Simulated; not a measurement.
Input file for the program:

Input:
```yaml
crystal:
  lattice:
    - [0.0, 1.9391733213, 1.9391733213]
    - [1.9391733213, 0.0, 1.9391733213]
    - [1.9391733213, 1.9391733213, 0.0]
  atoms:
    - { symbol: Pd, position: [0.0, 0.0, 0.0] }  # started with a moment on Pd (value not shown)
kpoints:
  mp_grid: { grid: [18, 18, 18] }
basis: { xc_grid: 2 }
hamiltonian:
  xc: pbesol
  pseudopotentials: { paw: { folder: ./paw }, kind: paw }
magnetization: { spin_polarized: true }
scf:
  occupations: { method: gaussian, width: 0.1 }
relax:
  f_tol: 0.002
  max_steps: 60
  cell: { stress_tol: 0.015 }
output: { eigenvalues: true, populations: true }
```

Output (shortened):

```
Pseudopotential: Pd, paw, valence charge 18
Functional definition: PBEsol
Crystal: 1 atoms, lattice volume = 14.584 Å³
Basis set: ecut = 420 eV, 283 PW (Γ), exchange–correlation on 40×40×40 points (8 copies of the dense FFT grid, shifted against one another)
Bands: 14, of which v1, the nominal top of the filled ones, is band 9 counted from 1 (8 counted from 0)
Symmetry: 48 space group operations
Space group: Fm-3m (ITA 225), of the structure as read, at distance tolerance 2.4e-5 Å
k-points: 195 of 5832
Starting moments: … on 1 of 1 site
Mixer restart at iter 9: flushing history
spin-set hold released at iteration 9 (site moments contracting)
WARN: the starting moments were not kept: the SCF closed with an absolute magnetisation of 6.7e-5 μB …
SCF 1 converged in 19 iterations: F = -6906.710871 eV  dr2 = 7.78e-13
relax step   1: F+E_penalty+E_count = -6906.71087112 eV  Δ(F+E_penalty+E_count) = +0.000e0 eV  max|allowed force component| = 0.000e0 eV/Å  Δτ_max = 0.0000 Å  P = -0.556 GPa  Ω = 14.584 Å³  (19 SCF iters, dr2 threshold 1.00e-7 eV, accepted)
Crystal: 1 atoms, lattice volume = 14.515 Å³
Starting moments: … on 1 of 1 site; this step starts from the density that it was given
the starting moments were not kept: the SCF closed with an absolute magnetisation of 3.4e-5 μB …
SCF 2 converged in 8 iterations: F = -6906.710922 eV  dr2 = 1.81e-14
relax step   2: F+E_penalty+E_count = -6906.71092150 eV  Δ(F+E_penalty+E_count) = -5.038e-5 eV  max|allowed force component| = 0.000e0 eV/Å  Δτ_max = 0.0000 Å  P = +0.407 GPa  Ω = 14.515 Å³  energy of the carried Pulay correction = +1.755e-5 eV  (8 SCF iters, …
Crystal: 1 atoms, lattice volume = 14.544 Å³
the starting moments were not kept: the SCF closed with an absolute magnetisation of 1.0e-5 μB …
SCF 3 converged in 8 iterations: F = -6906.710951 eV  dr2 = 1.13e-13
relax step   3: F+E_penalty+E_count = -6906.71095060 eV  Δ(F+E_penalty+E_count) = -2.910e-5 eV  max|allowed force component| = 0.000e0 eV/Å  Δτ_max = 0.0000 Å  P = -0.002 GPa  Ω = 14.544 Å³  energy of the carried Pulay correction = +1.014e-5 eV  (8 SCF iters, …
Crystal: 1 atoms, lattice volume = 14.544 Å³
the starting moments were not kept: the SCF closed with an absolute magnetisation of 9.3e-6 μB …
SCF 4 converged in 5 iterations: F = -6906.710939 eV  dr2 = 3.19e-13
relax step   4: F+E_penalty+E_count = -6906.71093886 eV  Δ(F+E_penalty+E_count) = +1.174e-5 eV  max|allowed force component| = 0.000e0 eV/Å  Δτ_max = 0.0000 Å  P =  0.000 GPa  Ω = 14.544 Å³  stress off target by 1.69e-4 GPa  SCF on the basis re-selected at …
the relaxation's final electronic state is not compared with the one that a single-point calculation of its input finds at the relaxed geometry …
SCF converged after 5 iterations
Stability not checked: this state was not tested for a lower state beside it, because too few of the mixer's solves of this state at the end of the SCF gave a …
Magnetization:  0.0000 μB (9.0000 up, 9.0000 down)
Absolute magnetization: 0.0000 μB (∫|ρ↑−ρ↓|, with the PAW one-centre terms)
Spin contamination: 0.0000 ħ² per cell (⟨S²⟩ above its minimum at these occupations)
Per-site moments (μB) at R_I (Å): [(-8.997210353129077e-6, 1.1302150548010284)]
Free energy (F): -6906.710939 eV
Harris-Foulkes:  -6906.710939 eV  (|F-HF|=9.09e-13)
Internal energy: -6906.699460 eV  (E = F + TS)
E sigma→0 (E₀):  -6906.705200 eV
Entropy (-TS):   -0.011479 eV (-11.479 meV/atom)
Fermi energy:    19.849379 eV
--- Per-component energies (eV) ---
  E_band       = -136.705023
  E_kinetic    = 448.338221
  E_local      = -1813.205774  (includes V_loc(G=0)·N_el)
  E_nonlocal   = 372.429765
  E_hartree    = 728.468749
  E_xc         = -137.919124
  E_vxc        = -175.063248  (∫ρ·V_xc dr)
  E_paw        = -3744.911477  (= ΣΔE_a)
  E_vpaw       = -426.141746  (= ΣTr[D̂ρ^β])
  E_aug_tail   = 0.000230  (compensation charges beyond the density's cutoff)
  E_ewald      = -2760.202576
  E_core_change = 0.302525  (= ΣΔE_core)
  E_smearing   = -0.011479  (= −TS)
  E_closure    = 0.000000  (closes the sum)
  Σ components = -6906.710939   (vs F -6906.710939, Δ=0.00e0)
--- Forces (eV/Å), atoms counted from 1 ---
  atom   1  Pd     0.00000000     0.00000000     0.00000000
  max |Σ_I F_I| component: 0.0 eV/Å
--- Stress (GPa, compression-positive) ---
       -0.000169       0.000000       0.000000
        0.000000      -0.000169       0.000000
        0.000000       0.000000      -0.000169
  P = ⅓ Tr σ = -0.0002 GPa (-0.002 kbar)
--- Band table (eV; the first three rows and the last of 390) ---
  k-point 0 ↑: bands = ["-64.2756", "-29.7765", "-29.7765", "-29.7765", "12.4898", "16.9211", "16.9211", "16.9211", "18.5944", "18.5944", "36.7834", "41.5626", "41.5626", "41.5626"]
  k-point 1 ↑: bands = ["-64.2738", "-29.7899", "-29.7784", "-29.7784", "12.6037", "16.8793", "16.9615", "16.9615", "18.5746", "18.5746", "36.9090", "40.8463", "41.6980", "41.6980"]
  k-point 2 ↑: bands = ["-64.2688", "-29.8284", "-29.7839", "-29.7839", "12.9327", "16.7746", "17.0671", "17.0671", "18.5328", "18.5328", "37.2024", "39.3589", "42.0849", "42.0849"]
  k-point 194 ↓: bands = ["-64.1980", "-30.0866", "-30.0433", "-29.9428", "15.3391", "15.9895", "16.7520", "18.5411", "20.1527", "27.9961", "29.4883", "30.2831", "31.5275", "44.5557"]
--- Relaxed structure (3 steps of the walk, 3 accepted, 1 SCFs on fresh bases) ---
  F+E_penalty+E_count = -6906.71093886 eV   max|allowed force component| = 0.000e0 eV/Å   (the final SCF, on the basis selected at the relaxed cell)
  cell:  # Å, volume = 14.5444 Å³
    - [0.0, 1.9374126774519576, 1.9374126774519576]
    - [1.9374126774519576, 0.0, 1.9374126774519576]
    - [1.9374126774519576, 1.9374126774519576, 0.0]
  atoms:
    - { symbol: Pd, position: [0.0, 0.0, 0.0] }
--- Löwdin populations: 1 site ---
  site symbol       q [e]    m [muB]
     0     Pd     17.3520     0.0000
  spilling = 0.036000 (of n_electrons = 18.000000)
```

Cost: very roughly 16 core-seconds on shared cores.

The cell was relaxed with PBEsol under the symmetry of its start. The workflow began spin-polarised and lost its moments. The result is non-magnetic Pd. The cell computed holds one atom, so no antiferromagnetic order was within reach. Spin–orbit coupling is left out wherever it is not named.

Potentials: the earlier of the program's two PAW sets. The files were generated under PBE; for other functionals the program regenerates the frozen cores, and for LDA and PBEsol the local potential too.

The program is a plane-wave DFT code.
